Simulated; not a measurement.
LaInHO₂ in space group P4/mmm (No. 123; La on 1d, In on 1a, O on 2f, H on 1b), plane-wave PAW r²SCAN, all energies at zero smearing, with the estimated change up to a 700 eV cutoff added, with one set of potentials and settings (totals compare only within such a set). Cell of 5 atoms (1 La, 1 In, 2 O, 1 H): -13032.609 eV.

```tsv
element	reference phase	E (eV/atom)
La	P6_3/mmc, 4 atoms in the cell	-6264.8722
In	I4/mmm, 1 atoms in the cell	-5611.8812
O	C2/m, 4 atoms in the cell, spin-polarised	-566.0346
H	P2_12_12_1, 8 atoms in the cell	-15.9453
```

Formation energy per atom, worked out: (-13032.609 − 1×(-6264.8722) − 1×(-5611.8812) − 2×(-566.0346) − 1×(-15.9453))/5 = -1.568 eV/atom (-151 kJ per mol of atoms), at 0 K, without zero-point energy or fitted corrections.

The start of the workflow was typed in or built on a structure type; neither database checked (COD, Materials Project) lists it. Its standing as an ambient phase is unchecked. Symmetry was held in the r²SCAN relaxation; its stability against distortions is not shown here. The references are the lowest solids computed at this level, not always the standard phases (solids in place of the gases). Spin–orbit coupling is left out wherever it is not named.

Potentials: the earlier of the program's two PAW sets. The files were generated under PBE; for other functionals the program regenerates the frozen cores, and for LDA and PBEsol the local potential too.
